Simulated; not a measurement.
NiO:
```xyz
4
Lattice="1.4615 0.8438 4.7249 -1.4615 0.8438 4.7249 0.0000 -1.6876 4.7249" Properties=species:S:1:pos:R:3 pbc="T T T"
O      0.0000     0.0000     3.5437
Ni     0.0000     0.0000     0.0000
O      0.0000     0.0000    10.6310
Ni     0.0000     0.0000     7.0873
```
The run is spin-polarised; directions of the spins, atom by atom: 0 ↑ 0 ↓.

Cartesian axes are those of the cell as given.

Task: Give the high-frequency dielectric tensor and the Born effective charge tensors of the independent atoms from DFPT, DFT-PBEsol with PAW potentials.

Result: 
ε∞:
```
22.1  0.00  0.00
0.00  22.1  0.00
0.00  0.00  22.8
```
Z* of atom 1 (O), rows: field, columns: displacement, in e:
```
-2.18   0.00   0.00
 0.00  -2.18   0.00
 0.00   0.00  -2.58
```
Z* of atom 2 (Ni), rows: field, columns: displacement, in e:
```
2.18  0.00  0.00
0.00  2.18  0.00
0.00  0.00  2.58
```

Space group R-3m (nearly rock salt). The cell lies within 0.08 Å of space group Fm-3m (rock salt), so the lower symmetry may be a remainder of the relaxation or due to the spin order. The cell was relaxed with PBEsol under the symmetry of its start, as lowered by the spin order. The final state is antiferromagnetic, chosen from 3 collinear starts compared on coarse meshes (ties went to the first, and starts can fall back to one state), not a proven ground state. Textbook magnetic order: antiferromagnetic. No Hubbard U is applied.

Potentials: the later of the program's two PAW sets.
